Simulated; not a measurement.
**How far is this Li2NiH from the hull?**

The calculation used DFT PBE, scalar-relativistic, plane waves, PAW. All cells share a 420 eV cutoff and Γ-centred k meshes spaced at most about 0.3 Å⁻¹ (about 0.25 or finer for metals, 2π included). No spin polarisation.

Energies over the elements count from the elements' standard structures at the same level (H₂ as a molecule), with no fitted energy shifts.

All energies are static (0 K, no zero-point motion). With hydrogen, zero-point motion can shift formation energies by some tens of meV/atom.

The competitors are the elements and 7 reference phases of this chemical system (from databases or known types: Li3Ni, LiH, LiNi3, LiNiH2, Ni2H, NiH, NiH3), relaxed at the same level; other known phases may be missing.

The candidate was reached from: random cell.

```cif
data_structure
_symmetry_space_group_name_H-M 'R3m:H'
_symmetry_Int_Tables_number 160
_cell_length_a 2.7271
_cell_length_b 2.7271
_cell_length_c 20.2987
_cell_angle_alpha 90.000
_cell_angle_beta 90.000
_cell_angle_gamma 120.000
_cell_volume 130.74
loop_
_atom_site_label
_atom_site_type_symbol
_atom_site_symmetry_multiplicity
_atom_site_Wyckoff_symbol
_atom_site_fract_x
_atom_site_fract_y
_atom_site_fract_z
_atom_site_occupancy
Li1 Li 3 a 0.66667 0.33333 0.08098 1
Li2 Li 3 a 0.00000 0.00000 0.20996 1
Ni1 Ni 3 a 0.66667 0.33333 0.31237 1
H1 H 3 a 0.33333 0.66667 0.00985 1
```

Question: Where does it stand against these competitors?

Answer: Not stable. Its formation energy is -0.110 eV/atom. The lowest competing mixture at this composition is this:

| phase | space group | source | share of atoms | ΔE_f (eV/atom) |
| --- | --- | --- | --- | --- |
| Li | - | element | 0.2500 | -0.0036 |
| Ni | - | element | 0.2500 | -0.0004 |
| LiH | Fm-3m (No. 225) | textbook type | 0.5000 | -0.417 |

The lowest database cells of Li (-0.0036) and Ni (-0.0004) lie slightly below the reference, hence the non-zero entries.

The mixture lies at -0.209 eV/atom, and the candidate lies 99 meV/atom above it. The candidate matches no cell in the subsets of the Crystallography Open Database and the Materials Project at hand. It is metastable at best. Whether it is a true minimum wasn't tested by phonons.
